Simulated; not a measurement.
Relaxed-ion elastic tensor of Co (fcc (Cu type), Fm-3m) in GPa (Voigt order), LDA (plane waves, PAW); density 9.73 g/cm³, 10.06 Å³ per atom.

```
355  210  210  0.0  0.0  0.0
210  355  210  0.0  0.0  0.0
210  210  355  0.0  0.0  0.0
0.0  0.0  0.0  181  0.0  0.0
0.0  0.0  0.0  0.0  181  0.0
0.0  0.0  0.0  0.0  0.0  181
```

Task: Is the crystal mechanically stable?

Result: Yes: the smallest eigenvalue of C is 146 GPa.

Task: Work out the Voigt, Reuss and Hill averages.

Result: K_V = 258, K_R = 258, K_H = 258; G_V = 138, G_R = 114, G_H = 126 GPa.

Task: Give Young's modulus, Poisson's ratio, Pugh's ratio and the universal anisotropy index.

Result: E = 9KG/(3K + G) = 324 GPa; ν = 0.29; K/G = 2.05 (ductile by the Pugh limit of 1.75); A_U = 5G_V/G_R + K_V/K_R − 6 = 1.06.

Task: Estimate the sound speeds and the Debye temperature.

Result: v_l = √((K + 4G/3)/ρ) = 6620 m/s, v_t = √(G/ρ) = 3590 m/s, mean 4010 m/s; Θ = (h/k)(3n/4πV)^(1/3) v_m = 553 K.

Task: Give the Zener ratio and Young's modulus along [100], [110] and [111].

Result: A = 2C44/(C11 − C12) = 2.48; 1/E = S11 − 2(S11 − S12 − S44/2)Γ with Γ = 0, 1/4, 1/3 gives 200, 338, 440 GPa.

This is a known high-temperature phase of the composition, computed here at zero pressure and temperature. The cell was relaxed with LDA under the symmetry of its start; its stability against distortions is not shown here. Spin order of the final state: ferromagnetic, chosen from 3 collinear starts compared on coarse meshes (ties went to the first, and starts can fall back to one state), not a proven ground state. As this level gives no gap, shear constants depend on the k-mesh and smearing (Fermi–Dirac, 0.1 eV here). On the denser mesh and wider smearing of the elastic run this cell carries a stress of 0.4 GPa.

Potentials: the later of the program's two PAW sets.
